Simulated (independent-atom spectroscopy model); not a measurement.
Simulated: specular X-ray reflectivity by Parratt recursion with Névot-Croce roughness and Henke factors; no beam divergence or background; θ is the grazing angle of incidence, not 2θ. Photon energy 17479.3 eV (λ = 0.7093 Å).

Q: A film of InSb lies on MgO (density 3.58 g/cm³, roughness 0.3 nm). What thickness, density and surface roughness give this curve?

(θ (°), log₁₀ R): (0.070, -0.01), (0.090, -0.02), (0.110, -0.03), (0.130, -0.13), (0.150, -0.74), (0.170, -1.28), (0.190, -1.38), (0.210, -1.81), (0.230, -2.04), (0.250, -2.02), (0.270, -2.23), (0.290, -2.55), (0.310, -2.58), (0.330, -2.57), (0.350, -2.76), (0.370, -3.02), (0.390, -3.01), (0.410, -2.98), (0.430, -3.15), (0.450, -3.38), (0.470, -3.37), (0.490, -3.32), (0.510, -3.45), (0.530, -3.67), (0.550, -3.69), (0.570, -3.62), (0.590, -3.70), (0.610, -3.91), (0.630, -3.97), (0.650, -3.88), (0.670, -3.92), (0.690, -4.11), (0.710, -4.21), (0.730, -4.13), (0.750, -4.12), (0.770, -4.28), (0.790, -4.42), (0.810, -4.36), (0.830, -4.32), (0.850, -4.43), (0.870, -4.60), (0.890, -4.57), (0.910, -4.51), (0.930, -4.58), (0.950, -4.74), (0.970, -4.77), (0.990, -4.69), (1.010, -4.72), (1.030, -4.87), (1.050, -4.95), (1.070, -4.87), (1.090, -4.86), (1.110, -4.98), (1.130, -5.10), (1.150, -5.05), (1.170, -5.01), (1.190, -5.09), (1.210, -5.23), (1.230, -5.22), (1.250, -5.16)

A: The curve was made with thickness 23.6 nm, density 4.95 g/cm³ and roughness 0.16 nm. In a fit the fringe spacing fixes the thickness, the fringe contrast, and the critical angle where the film's is the higher one, the density, and the decay at high angle the roughness. Three successive clear minima on this grid, from 1.05° to 1.21°, give λ/(2Δsin θ) ≈ 25 nm without a refraction correction.
